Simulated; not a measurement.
ZnSnP2:
```
CELL_PARAMETERS angstrom
     -2.82523     2.82523     5.66290
      2.82523    -2.82523     5.66290
      2.82523     2.82523    -5.66290
ATOMIC_POSITIONS crystal
  Zn 0.75000 0.25000 0.50000
  Zn 0.00000 0.00000 0.00000
  Sn 0.25000 0.75000 0.50000
  Sn 0.50000 0.50000 0.00000
  P  0.10325 0.12500 0.47825
  P  0.64675 0.62500 0.52175
  P  0.37500 0.89675 0.02175
  P  0.87500 0.35325 0.97825
```

Relaxed with r²SCAN. Special points in fractions of this cell's reciprocal vectors: Γ (0.000, 0.000, 0.000); X (0.000, 0.000, 0.500); P (0.250, 0.250, 0.250); N (0.000, 0.500, 0.000); M (0.500, 0.500, -0.500); S (0.312, 0.688, -0.312); S0 (-0.312, 0.312, 0.312); R (-0.124, 0.124, 0.500); G (0.500, 0.500, -0.124).

### Question
List the band energies nearest the valence-band maximum at these points for DFT-r²SCAN with PAW potentials.

### Answer
In eV from the valence-band maximum; about four levels below and three above (degenerate sets whole), none deeper than 8.9 eV; points with the same levels are listed once.

| k | below | above |
|---|---|---|
| Γ | -2.60 -2.60 -0.01 0.00 0.00 | 1.25 1.64 1.88 |
| X | -1.13 -1.13 -0.83 -0.83 | 1.44 1.44 3.20 3.20 |
| P | -1.12 -1.12 -1.09 -1.09 | 1.97 1.97 3.09 3.09 |
| N | -2.32 -1.94 -1.51 -1.00 | 2.79 2.93 3.05 |
| M | -1.75 -1.75 -1.42 -1.42 | 1.63 1.63 1.63 1.63 |
| S | -2.25 -1.96 -1.14 -0.97 | 1.84 2.65 2.90 |
| R | -1.24 -1.24 -1.11 -1.11 | 1.78 1.78 3.75 3.75 |

Space group I-42d (chalcopyrite). Symmetry was held in the r²SCAN relaxation. Scalar-relativistic: spin–orbit coupling is off unless named, which matters more the heavier the elements.

Potentials: the later of the program's two PAW sets.
